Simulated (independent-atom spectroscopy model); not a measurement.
# Hf₅Sc₅Si₆: ion backscattering

Material: Hf₅Sc₅Si₆, density 6.946 g/cm³ (from a DFT-relaxed cell). Calculated for a thin film: kinematic factor at the mean atomic weight, Rutherford cross section in the laboratory frame with L'Ecuyer screening, area = atoms × cross section. Energy loss, isotope splitting and nuclear resonances are left out, resolution is ideal, and atoms about as light as the ion give no peak.

Conditions: 2 MeV ⁴He ions, scattering angle 170°.

| energy (keV) | assignment | relative intensity | kinematic factor | cross section (b/sr) |
| --- | --- | --- | --- | --- |
| 1131 | Si | 4.4 | 0.5657 | 0.247 |
| 1403 | Sc | 8.5 | 0.7016 | 0.569 |
| 1830 | Hf | 100.0 | 0.9148 | 6.71 |

Q: How do the shares of the listed intensity compare with the atomic fractions?

A: Hf: 88.6 % of the intensity, 31.2 % of the atoms; Sc: 7.5 % of the intensity, 31.2 % of the atoms; Si: 3.9 % of the intensity, 37.5 % of the atoms. The Rutherford cross section grows roughly as Z².
